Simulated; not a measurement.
CSi₂:
```
CSi2
1.0
    4.21348     0.00000     0.00000
    0.00000     4.21348     0.00000
    0.00000     0.00000    31.00000
C Si
2 4
Cartesian
  0.00000   0.00000  15.50000
  2.10674   2.10674  15.50000
  0.88821   2.99495  16.62707
  3.32528   1.21853  16.62707
  2.99495   3.32528  14.37293
  1.21853   0.88821  14.37293
```
The layer is periodic in x and y and isolated along z.

Relaxed with PBE.

All from DFT-PBE with PAW potentials, unless another level is named. Give the highest zone-centre frequency.

92.5 meV.

What about the dynamical stability at Γ?

no clearly imaginary mode.

Space group P-42_1m (buckled pentagonal (penta-graphene)-type). The layer was typed in or built on a layer type; whether it exists free-standing was not checked. The cell was relaxed with PBE under the symmetry of its start.

Potentials: the later of the program's two PAW sets.
